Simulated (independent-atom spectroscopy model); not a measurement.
## Cs₂ZrI₆: ion backscattering

Material: Cs₂ZrI₆, density 4.538 g/cm³ (from a DFT-relaxed cell). Simulated ion backscattering from a thin film (Rutherford cross sections with L'Ecuyer screening, mean atomic weights, no energy loss or resonances); ideal resolution, and atoms about as light as the ion give no peak.

Conditions: 2 MeV ⁴He ions, scattering angle 160°.

| energy (keV) | assignment | relative intensity | kinematic factor | cross section (b/sr) |
| --- | --- | --- | --- | --- |
| 1687 | Zr | 9.5 | 0.8434 | 2.18 |
| 1770 | I | 100.0 | 0.8848 | 3.82 |
| 1779 | Cs | 35.9 | 0.8897 | 4.12 |
